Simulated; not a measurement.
Input for the program (plane-wave DFT, PAW):

```yaml
crystal:
  lattice:
    - [2.8783379258, 0.0, 0.0]
    - [0.0, 2.8783379258, 0.0]
    - [0.0, 0.0, 3.9628108973]
  atoms:
    - { symbol: Ti, position: [0.0, 0.0, 0.0], spin: 1.0 }
    - { symbol: O, position: [0.5, 0.5, 0.0] }
    - { symbol: F, position: [0.0, 0.0, 0.5] }
basis:
  ecutwfc: 500
kpoints:
  mp_grid: { grid: [14, 14, 10] }
  band_path:
    path:
      - [[0.0, 0.0, 0.0], [0.0, 0.5, 0.0], [0.5, 0.5, 0.0], [0.0, 0.0, 0.0], [0.0, 0.0, 0.5], [0.0, 0.5, 0.5], [0.5, 0.5, 0.5], [0.0, 0.0, 0.5]]
      - [[0.0, 0.5, 0.0], [0.0, 0.5, 0.5]]
      - [[0.5, 0.5, 0.0], [0.5, 0.5, 0.5]]
    npoints: 14
hamiltonian:
  xc: r2scan
scf:
  occupations: { method: gaussian, width: 0.1 }
output:
  forces: true
  stress: true
  eigenvalues: true
  populations: true
  dos: { projected: true, de: 0.02, nscf_kmesh: { grid: [21, 21, 15] } }
  bader: true
magnetization:
  spin_polarized: true
```

It can be run as
```bash
dft run input.yaml --threads 1 --pin off --backend cpu --events-out ev --progress --plain --runs-dir out  # memory cap (--max-ram) not shown
```

Level of theory: DFT r2SCAN, scalar-relativistic, plane waves, PAW.

Abridged output (iterations and final results):

```
SCF iter   1: F=—  HF=-3890.175178 eV  |F-HF|=—  |Δ(HF+E_count)|=         —  Δρ=1.11e-1 (↑1.11e-1 ↓9.95e-2) dr2=1.71e1  dr2_τ=1.62e-1  dr2_m=7.08e-2  M=0.533 μB ∫|m|=0.852 μB  β_m=0.64  ethr=3.10e-3  ⟨swp⟩=5.6  Hψ=32117  notcnv=0
Mixer restart at iter 1: flushing history
SCF iter   2: F=—  HF=-3888.191011 eV  |F-HF|=—  |Δ(HF+E_count)|=    1.98e0  Δρ=3.94e-2 (↑3.39e-2 ↓3.94e-2) dr2=3.50e0  dr2_τ=3.79e-2  dr2_m=1.11e-2  M=0.589 μB ∫|m|=0.748 μB  β_m=1.00  ethr=3.10e-3  ⟨swp⟩=2.4  Hψ=16539  notcnv=0  defer=149  κ⁻¹=1.0e0(r=1)
SCF iter   3: F=—  HF=-3887.471535 eV  |F-HF|=—  |Δ(HF+E_count)|=   7.19e-1  Δρ=2.01e-2 (↑1.99e-2 ↓2.01e-2) dr2=5.74e-1  dr2_τ=8.17e-3  dr2_m=2.02e-3  M=0.598 μB ∫|m|=0.677 μB  β_m=1.00  ethr=3.10e-3  ⟨swp⟩=2.4  Hψ=15187  notcnv=0  defer=157  κ⁻¹=5.0e-2(r=2)
SCF iter   4: F=—  HF=-3887.349024 eV  |F-HF|=—  |Δ(HF+E_count)|=   1.23e-1  Δρ=1.08e-2 (↑1.08e-2 ↓1.01e-2) dr2=1.03e-1  dr2_τ=2.32e-3  dr2_m=6.40e-4  M=0.581 μB ∫|m|=0.639 μB  β_m=1.00  ethr=2.29e-3  ⟨swp⟩=2.0  Hψ=12499  notcnv=0  defer=147  κ⁻¹=2.1e-2(r=3)
SCF iter   5: F=—  HF=-3887.348247 eV  |F-HF|=—  |Δ(HF+E_count)|=         —  Δρ=7.91e-3 (↑7.91e-3 ↓4.84e-3) dr2=1.25e-2  dr2_τ=6.72e-4  dr2_m=8.24e-3  M=0.457 μB ∫|m|=0.500 μB  β_m=1.00  ethr=4.13e-4  ⟨swp⟩=2.0  Hψ=13508  notcnv=0  defer=147
Mixer restart at iter 5: flushing history
SCF iter   6: F=—  HF=-3887.350472 eV  |F-HF|=—  |Δ(HF+E_count)|=   2.23e-3  Δρ=4.39e-3 (↑4.39e-3 ↓3.32e-3) dr2=3.67e-3  dr2_τ=2.66e-4  dr2_m=2.94e-3  M=0.389 μB ∫|m|=0.422 μB  β_m=1.00  ethr=4.98e-5  ⟨swp⟩=2.7  Hψ=15570  notcnv=0  defer=138  κ⁻¹=1.0e0(r=1)
SCF iter   7: F=—  HF=-3887.354120 eV  |F-HF|=—  |Δ(HF+E_count)|=   3.65e-3  Δρ=2.95e-3 (↑2.95e-3 ↓2.69e-3) dr2=5.36e-4  dr2_τ=1.31e-4  dr2_m=2.18e-3  M=0.270 μB ∫|m|=0.292 μB  β_m=1.00  ethr=1.47e-5  ⟨swp⟩=2.0  Hψ=14598  notcnv=0  defer=138  κ⁻¹=1.1e-1(r=2)
SCF iter   8: F=—  HF=-3887.354819 eV  |F-HF|=—  |Δ(HF+E_count)|=   6.99e-4  Δρ=2.31e-3 (↑2.31e-3 ↓2.25e-3) dr2=1.89e-4  dr2_τ=8.01e-5  dr2_m=1.47e-3  M=0.185 μB ∫|m|=0.200 μB  β_m=1.00  ethr=2.15e-6  ⟨swp⟩=2.0  Hψ=12893  notcnv=0  defer=138  κ⁻¹=1.2e-2(r=3)
SCF iter   9: F=—  HF=-3887.354564 eV  |F-HF|=—  |Δ(HF+E_count)|=   2.56e-4  Δρ=1.26e-3 (↑1.26e-3 ↓1.17e-3) dr2=7.09e-5  dr2_τ=2.24e-5  dr2_m=4.01e-4  M=0.066 μB ∫|m|=0.074 μB  β_m=0.30  ethr=7.55e-7  ⟨swp⟩=2.5  Hψ=13334  notcnv=0  defer=137  κ⁻¹=6.3e-3(r=4)
SCF iter  10: F=—  HF=-3887.354507 eV  |F-HF|=—  |Δ(HF+E_count)|=   5.69e-5  Δρ=4.55e-4 (↑4.41e-4 ↓4.55e-4) dr2=2.26e-5  dr2_τ=2.15e-6  dr2_m=5.58e-5  M=-0.003 μB ∫|m|=0.006 μB  β_m=1.00  ethr=2.84e-7  ⟨swp⟩=2.2  Hψ=14459  notcnv=0  defer=134  κ⁻¹=5.9e-3(r=5)
SCF iter  11: F=—  HF=-3887.354946 eV  |F-HF|=—  |Δ(HF+E_count)|=   4.39e-4  Δρ=4.09e-4 (↑4.09e-4 ↓3.37e-4) dr2=4.31e-6  dr2_τ=2.00e-6  dr2_m=3.98e-5  M=0.002 μB ∫|m|=0.004 μB  β_m=1.00  ethr=9.05e-8  ⟨swp⟩=2.0  Hψ=12982  notcnv=0  defer=131  κ⁻¹=1.6e-3(r=6)
SCF iter  12: F=—  HF=-3887.355101 eV  |F-HF|=—  |Δ(HF+E_count)|=   1.55e-4  Δρ=1.08e-4 (↑7.03e-5 ↓1.08e-4) dr2=3.90e-6  dr2_τ=1.39e-7  dr2_m=8.08e-7  M=-0.026 μB ∫|m|=0.029 μB  β_m=1.00  ethr=1.72e-8  ⟨swp⟩=3.3  Hψ=16929  notcnv=0  defer=131  κ⁻¹=3.6e-4(r=7)
SCF iter  13: F=—  HF=-3887.355154 eV  |F-HF|=—  |Δ(HF+E_count)|=   5.37e-5  Δρ=3.61e-5 (↑3.61e-5 ↓3.00e-5) dr2=2.44e-7  dr2_τ=2.15e-8  dr2_m=2.09e-7  M=-0.017 μB ∫|m|=0.019 μB  β_m=1.00  ethr=1.56e-8  ⟨swp⟩=2.0  Hψ=12886  notcnv=0  defer=130  κ⁻¹=6.6e-5(r=8)
SCF iter  14: F=—  HF=-3887.355179 eV  |F-HF|=—  |Δ(HF+E_count)|=   2.50e-5  Δρ=2.82e-5 (↑1.81e-5 ↓2.82e-5) dr2=6.20e-8  dr2_τ=8.35e-9  dr2_m=1.32e-7  M=-0.016 μB ∫|m|=0.017 μB  β_m=1.00  ethr=9.76e-10  ⟨swp⟩=2.2  Hψ=12987  notcnv=0  defer=130  κ⁻¹=2.5e-5(r=8)
SCF iter  15: F=—  HF=-3887.355190 eV  |F-HF|=—  |Δ(HF+E_count)|=   1.03e-5  Δρ=2.75e-5 (↑1.58e-5 ↓2.75e-5) dr2=6.98e-8  dr2_τ=6.44e-9  dr2_m=1.14e-7  M=-0.013 μB ∫|m|=0.014 μB  β_m=1.00  ethr=2.48e-10  ⟨swp⟩=2.6  Hψ=14964  notcnv=0  defer=130  κ⁻¹=3.9e-6(r=8)
SCF iter  16: F=—  HF=-3887.355196 eV  |F-HF|=—  |Δ(HF+E_count)|=   6.56e-6  Δρ=2.33e-5 (↑1.27e-5 ↓2.33e-5) dr2=5.99e-8  dr2_τ=4.24e-9  dr2_m=7.14e-8  M=-0.010 μB ∫|m|=0.011 μB  β_m=1.00  ethr=2.48e-10  ⟨swp⟩=2.4  Hψ=13941  notcnv=0  defer=130  κ⁻¹=8.5e-7(r=8)
SCF iter  17: F=—  HF=-3887.355204 eV  |F-HF|=—  |Δ(HF+E_count)|=   7.40e-6  Δρ=1.27e-5 (↑5.66e-6 ↓1.27e-5) dr2=2.06e-8  dr2_τ=1.01e-9  dr2_m=1.40e-8  M=-0.004 μB ∫|m|=0.005 μB  β_m=1.00  ethr=2.39e-10  ⟨swp⟩=3.0  Hψ=17445  notcnv=0  defer=130  κ⁻¹=3.4e-7(r=8)
SCF iter  18: F=—  HF=-3887.355205 eV  |F-HF|=—  |Δ(HF+E_count)|=   1.72e-6  Δρ=2.25e-6 (↑1.82e-6 ↓2.25e-6) dr2=9.52e-10  dr2_τ=4.41e-11  dr2_m=3.33e-10  M=0.000 μB ∫|m|=0.000 μB  β_m=1.00  ethr=8.24e-11  ⟨swp⟩=3.0  Hψ=17802  notcnv=0  defer=130  κ⁻¹=6.6e-7(r=8)
SCF iter  19: F=—  HF=-3887.355205 eV  |F-HF|=—  |Δ(HF+E_count)|=   1.98e-8  Δρ=7.31e-7 (↑7.31e-7 ↓7.22e-7) dr2=9.80e-11  dr2_τ=8.65e-12  dr2_m=7.95e-11  M=0.000 μB ∫|m|=0.001 μB  β_m=1.00  ethr=3.81e-12  ⟨swp⟩=2.8  Hψ=15344  notcnv=0  defer=130  κ⁻¹=5.1e-7(r=8)
SCF iter  20: F=—  HF=-3887.355205 eV  |F-HF|=—  |Δ(HF+E_count)|=   1.48e-8  Δρ=2.81e-6 (↑2.81e-6 ↓2.80e-6) dr2=2.02e-11  dr2_τ=1.19e-10  dr2_m=2.35e-9  M=0.000 μB ∫|m|=0.000 μB  β_m=1.00  ethr=1.00e-12  ⟨swp⟩=2.5  Hψ=27258  notcnv=0  κ⁻¹=5.4e-6(r=8)
SCF iter  21: F=—  HF=-3887.355205 eV  |F-HF|=—  |Δ(HF+E_count)|=   9.03e-9  Δρ=5.45e-7 (↑5.45e-7 ↓5.39e-7) dr2=6.46e-12  dr2_τ=4.42e-12  dr2_m=8.39e-11  M=0.000 μB ∫|m|=0.000 μB  β_m=1.00  ethr=1.00e-12  ⟨swp⟩=3.0  Hψ=19578  notcnv=0  κ⁻¹=1.1e-5(r=8)
SCF iter  22: F=—  HF=-3887.355205 eV  |F-HF|=—  |Δ(HF+E_count)|=  1.87e-10  Δρ=6.82e-7 (↑6.67e-7 ↓6.82e-7) dr2=1.29e-12  dr2_τ=6.89e-12  dr2_m=1.36e-10  M=0.000 μB ∫|m|=0.000 μB  β_m=1.00  ethr=1.00e-12  ⟨swp⟩=2.0  Hψ=12772  notcnv=0  κ⁻¹=4.6e-5(r=8)
SCF iter  23: F=-3887.355205 eV  HF=-3887.355205 eV  |F-HF|=5.46e-11  |Δ(HF+E_count)|=  4.89e-10  Δρ=2.33e-7 (↑2.30e-7 ↓2.33e-7) dr2=1.86e-13  dr2_τ=8.16e-13  dr2_m=1.60e-11  M=0.000 μB ∫|m|=0.000 μB  ethr=1.00e-12  ⟨swp⟩=2.1  Hψ=14570  notcnv=0
SCF 1 converged in 23 iterations: F = -3887.355205 eV  dr2 = 1.86e-13
WARN: the starting moments were not kept: the SCF closed with an absolute magnetisation of 2.2e-5 μB, where they sum to 1 μB in size (1 site). That is at most 0.1 of that sum. Measured as dr2_m measures the in/out step, that magnetisation stands 2.8e-10 eV from none, at or under the dr2_threshold of 1.0e-7 eV: it is no larger than a step whose dr2_m would equal this threshold. The system may hold no moment; this SCF shows only that its start led to no more than that. To try another start: raise the starting moments (crystal.atoms[].spin, magnetization.per_species, magnetization.initial_magnetization, or on a non-collinear deck that types none of these the spinor_matrix: blocks that start its ...
this state was not tested for a lower state beside it, because the mixer in use, unlike msr1, does not test its closes by its own steps (another_mixer; see scf.mixing.algorithm and scf.lower_state_search)
SCF converged after 23 iterations
Magnetization: 0.0000 μB (12.5000 up, 12.5000 down)
Absolute magnetization: 0.0000 μB (∫|ρ↑−ρ↓|, with the PAW one-centre terms)
Spin contamination: 0.0000 ħ² per cell (⟨S²⟩ above its minimum at these occupations)
Per-site moments (μB) at R_I (Å): [(1.44515487e-5, 0.81732974), (-1.03923394e-6, 0.83955805), (2.48089481e-7, 0.81732974)]
Free energy (F): -3887.355205 eV
Harris-Foulkes:  -3887.355205 eV  (|F-HF|=5.46e-11)
Internal energy: -3887.349052 eV  (E = F + TS)
E sigma→0 (E₀):  -3887.352129 eV
Entropy (-TS):   -0.006153 eV (-2.051 meV/atom)
Fermi energy:    10.931916 eV
--- Per-component energies (eV) ---
  E_band       = -247.355342
  E_kinetic    = 657.140623
  E_local      = -1806.460063  (includes V_loc(G=0)·N_el)
  E_nonlocal   = 125.658895
  E_hartree    = 696.042902
  E_xc         = -246.401097
  E_vxc        = -355.564273  (∫ρ·V_xc dr)
  E_paw        = -1418.716602  (= ΣΔE_a)
  E_vpaw       = -284.512228  (= ΣTr[D̂ρ^β])
  E_aug_tail   = 0.002060  (compensation charges beyond the density's cutoff)
  E_vtau       = 24.293844  (kinetic-family band-sum trace: ∫τ·v_τ [+ j·A + Jᵃ·Aᵃ] dr)
  E_ewald      = -1894.298981
  E_core_change = -0.316790  (= ΣΔE_core)
  E_smearing   = -0.006153  (= −TS)
--- Forces (eV/Å), atoms counted from 1 ---
  atom   1  Ti     0.00000000     0.00000000     0.00000000
  atom   2  O      0.00000000     0.00000000     0.00000000
  atom   3  F      0.00000000     0.00000000     0.00000000
--- Stress (GPa, compression-positive) ---
       -4.245080       0.000000       0.000000
        0.000000      -4.245080       0.000000
        0.000000       0.000000      -5.072658
  P = ⅓ Tr σ = -4.5209 GPa (-45.209 kbar)
--- Band table (eV; the first three rows and the last of 432) ---
  k-point 0 ↑: bands = ["-50.2179", "-25.5639", "-25.1417", "-25.1417", "-16.2578", "-11.0276", "2.8144", "4.6159", "4.6159", "6.0866", "6.0866", "6.1447", "8.4377", "11.5088", "11.5088", "11.9515", "12.2002"]
  k-point 1 ↑: bands = ["-50.2177", "-25.5789", "-25.1415", "-25.1415", "-16.2092", "-11.0289", "2.6936", "4.5997", "4.5997", "6.0183", "6.0711", "6.0711", "8.4423", "11.5736", "11.5736", "11.9521", "12.3900"]
  k-point 2 ↑: bands = ["-50.2173", "-25.6177", "-25.1410", "-25.1410", "-16.0810", "-11.0327", "2.3761", "4.5566", "4.5566", "5.7386", "6.0334", "6.0334", "8.4545", "11.7419", "11.7419", "11.9538", "12.8117"]
  k-point 215 ↓: bands = ["-50.1155", "-25.6223", "-25.5078", "-25.5078", "-15.4393", "-10.6679", "1.9269", "3.1763", "3.1763", "4.5521", "4.5521", "6.0304", "11.1613", "11.1613", "13.0156", "13.4552", "14.2136"]
--- Löwdin populations: 3 sites ---
  site symbol q [e]    m [muB]
     0     Ti     10.7392     0.0000
     1      O      6.7148     0.0000
     2      F      7.4763     0.0000
  spilling = 0.002786 (of n_electrons = 25.000000)
--- Bader charges: 3 sites ---
  site symbol charge [e]  shift [e]    m [muB]
     0     Ti      2.0715     0.0014     0.0000
     1      O     -1.3220     0.0009     0.0000
     2      F     -0.7495     0.0004     0.0000
  estimated error of the sums over rays = 4.9e-4 e
```

The run converged.

Time and hardware: the r2SCAN single point behind this (3 atoms in its input) took 2.1 min of wall time on one thread (processor not recorded). The program was a development build.
